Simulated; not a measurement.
CoIrPt in space group P3m1 (No. 156; Co on 1a, Pt on 1b, Ir on 1c), plane-wave PAW r²SCAN, all energies at zero smearing, with the estimated change up to a 700 eV cutoff added, with one set of potentials and settings (totals compare only within such a set). Cell of 3 atoms (1 Co, 1 Pt, 1 Ir): -29619.813 eV.

```json
[
 {"element": "Co", "reference phase": "Fm-3m, 1 atoms in the cell, spin-polarised", "E (eV/atom)": "-5131.5563"},
 {"element": "Pt", "reference phase": "Fm-3m, 1 atoms in the cell", "E (eV/atom)": "-12538.2501"},
 {"element": "Ir", "reference phase": "Fm-3m, 1 atoms in the cell", "E (eV/atom)": "-11950.0469"}
]
```

Formation energy per atom, worked out: (-29619.813 − 1×(-5131.5563) − 1×(-12538.2501) − 1×(-11950.0469))/3 = 0.013 eV/atom (1 kJ per mol of atoms), at 0 K, without zero-point energy or fitted corrections.

The start of the workflow was typed in or built on a structure type; neither database checked (COD, Materials Project) lists it. Whether it is the stable phase at ambient conditions was not checked. Symmetry was held in the r²SCAN relaxation; whether a distortion lowers the energy is not shown. Spin order of the final state: ferromagnetic, chosen from 3 collinear starts compared on coarse meshes (ties went to the first, and starts can fall back to one state), not a proven ground state. Other orbital occupations within this spin state were not tried. The references are the lowest solids computed at this level, not always the standard phases. Scalar-relativistic: spin–orbit coupling is off unless named, which matters more the heavier the elements.

Potentials: the earlier of the program's two PAW sets.
